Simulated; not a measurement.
## Calculated ²⁰⁹Bi NMR of the central transition for Bi₂Se₃

Cell: an entry of the Crystallography Open Database (COD) whose atoms were relaxed with PBE, the cell held.

```
CELL_PARAMETERS angstrom
2.07150 1.19598 9.54533
-2.07150 1.19598 9.54533
0.00000 -2.39196 9.54533
ATOMIC_POSITIONS crystal
Bi 0.40061 0.40061 0.40061
Bi 0.59939 0.59939 0.59939
Se 0.00000 0.00000 0.00000
Se 0.21115 0.21115 0.21115
Se 0.78885 0.78885 0.78885
```

Atoms are numbered from 1 in the order listed; like atoms form one site, named after its first atom.

Method: Kohn–Sham DFT, r2SCAN, plane waves and PAW, scalar-relativistic, 500 eV cutoff, Γ-centred 9×9×9 k-points, Fermi–Dirac smearing 0.02 eV.

²⁰⁹Bi has I = 9/2 and Q = -516.0 mb (Pyykkö 2018); at 9.4 T its Larmor frequency is ν₀ = 65.4 MHz (from the bare nuclear moment; shielding lowers the observed one by a per cent or two). Only the quadrupole interaction is simulated: positions count from each site's isotropic chemical shift, and shift anisotropy, dipolar and J coupling are left out.

(1) Give C_Q, η, the quadrupolar product P_Q = |C_Q|(1 + η²/3)^½, the second-order isotropic shift and the breadth of the pattern (static powder) for each Bi site.

## Answers

(1) 

```json
{"site": "Bi", "first shell": "6 Se at 2.86–3.07 Å", "C_Q (MHz)": "-16.4", "η": "0.00", "P_Q (MHz)": "16.4", "δ_QIS (ppm)": "-87.3", "breadth (kHz)": "29.7"}
```

δ_QIS = −(ν_Q²/30ν₀²)[I(I+1) − 3/4](1 + η²/3) × 10⁶ ppm with ν_Q = 3|C_Q|/[2I(2I−1)]; it falls as 1/B₀² in ppm, and the breadth as 1/B₀ in kHz.

An axis of threefold or higher order runs through Bi, so V_zz lies along it and η is zero.

Spin–orbit coupling is left out, which by the program's warning shifts gradients at and beside heavy atoms such as Bi by some per cent, and by up to a factor of two. Newer work puts Q(²⁰⁹Bi) near −420 mb, which would lower these couplings by about a fifth. With a gap of 0.5 eV on this mesh, the gradients can still move by some per cent as the k-mesh gets denser.

The run behind this (5 atoms in its input) took 20 s on 4 threads of Intel Xeon Platinum 8259CL (Skylake/Cascade Lake), with a peak memory of 1.2 GiB. The command was `dft run input.yaml --threads 4 --pin off --max-ram 10240MiB --backend cpu --events-out ev --progress --plain --runs-dir out`. The host was shared with other jobs. The program was a development build.
